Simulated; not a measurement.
A plane-wave DFT run (scalar-relativistic PAW potentials unless the input names others): input and command.

```yaml
crystal:
  lattice:
    - [-1.921077509, 1.921077509, 5.8369138441]
    - [1.921077509, -1.921077509, 5.8369138441]
    - [1.921077509, 1.921077509, -5.8369138441]
  atoms:
    - { symbol: Ge, position: [0.1536487819, 0.1536487819, 0.0] }
    - { symbol: Ge, position: [0.8463512181, 0.8463512181, 0.0] }
    - { symbol: Cl, position: [0.5, 0.5, 0.0] }
    - { symbol: O, position: [0.75, 0.25, 0.5] }
    - { symbol: O, position: [0.25, 0.75, 0.5] }
basis:
  ecutwfc: 420
kpoints:
  mp_grid: { grid: [14, 14, 14] }
hamiltonian:
  xc: pbe
scf:
  occupations: { method: gaussian, width: 0.1 }
  max_iter: 1
output:
  forces: true
  eigenvalues: true
  stress: true
```

```bash
dft run input.yaml --threads 1 --pin off --max-ram 1331MiB --backend cpu --events-out ev --progress --plain --runs-dir out
```

Abridged log:
```
Basis set: ecut = 420 eV, 1671 PW (Γ), FFT grids on a1+a3, a2+a3, a3, exchange–correlation on 54×54×90 points (8 copies of the dense FFT grid, shifted against one another)
Bands: 29, of which v1, the nominal top of the filled ones, is band 24 counted from 1 (23 counted from 0)
Symmetry: 16 space group operations
k-points: 244 of 2744
SCF iter   1: F=—  HF=-10803.380755 eV  |F-HF|=—  |Δ(HF+E_count)|=         —  Δρ=5.43e-3  dr2=1.82e-2  ethr=1.77e-3  ⟨swp⟩=3.9  Hψ=60966  notcnv=0
```

**Question.** Find the fault.

**Answer.** The fault is too few SCF iterations (scf.max_iter: not typed → 1, the first being the value of the sound run). Setting it back cures it. The log, from which this was withheld above, says: «Error: did not converge after 1 iterations: dr2 = 1.82e-2 (threshold 1.00e-7), under the density mixer `msr1`, which `scf.mixing.algorithm: auto` chose by the deck's other keys (type `scf.mixing.algorithm: msr1` to keep it); raise `scf.max_iter`, which need not help a stalled SCF, or adjust the mixing (`scf.mixing`) or, under a smearing, its width (`scf.occupations.width` …» The run stopped without converging. A reference run from the same start on usual settings converged with pressure -10.87 GPa, largest force 1.842 eV/Å, no gap on the mesh.

Timing: of two timed runs behind this (inputs of 5 atoms; 1 unconverged or failed), the shorter lasted 15 s of wall time and the longer 21 s, on one thread (processor not recorded). The program was a development build.
